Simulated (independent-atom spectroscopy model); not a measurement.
## X-ray reflectivity of Cu / GaAs

Calculated: specular X-ray reflectivity by Parratt recursion with Névot-Croce roughness and Henke factors; no beam divergence or background; θ is the grazing angle of incidence, not 2θ. Photon energy 17479.3 eV; layers from the top.

| layer | density (g/cm³) | thickness (nm) | roughness of its top (nm) |
| --- | --- | --- | --- |
| Cu | 8.33 | 41.5 | 0.34 |
| GaAs | 5.32 | substrate | 0.35 |

(θ (°), log₁₀ R): (0.060, -0.01), (0.070, -0.02), (0.080, -0.02), (0.090, -0.02), (0.100, -0.02), (0.110, -0.03), (0.120, -0.03), (0.130, -0.04), (0.140, -0.04), (0.150, -0.05), (0.160, -0.07), (0.170, -0.09), (0.180, -0.15), (0.190, -0.47), (0.200, -0.59), (0.210, -1.09), (0.220, -0.90), (0.230, -1.22), (0.240, -1.48), (0.250, -1.24), (0.260, -1.47), (0.270, -1.91), (0.280, -1.63), (0.290, -1.59), (0.300, -1.96), (0.310, -2.20), (0.320, -1.88), (0.330, -1.88), (0.340, -2.25), (0.350, -2.49), (0.360, -2.16), (0.370, -2.11), (0.380, -2.40), (0.390, -2.78), (0.400, -2.48), (0.410, -2.32), (0.420, -2.50), (0.430, -2.94), (0.440, -2.84), (0.450, -2.56), (0.460, -2.59), (0.470, -2.94), (0.480, -3.21), (0.490, -2.86), (0.500, -2.73), (0.510, -2.91), (0.520, -3.34), (0.530, -3.25), (0.540, -2.95), (0.550, -2.95), (0.560, -3.25), (0.570, -3.60), (0.580, -3.29), (0.590, -3.09), (0.600, -3.20), (0.610, -3.59), (0.620, -3.71), (0.630, -3.35), (0.640, -3.26), (0.650, -3.46)

The reflectivity stays below one half from 0.19° on. Away from its ends the grid shows 11 minima deeper than 0.02 in log₁₀ R, and log₁₀ R is -3.5 at 0.65°.
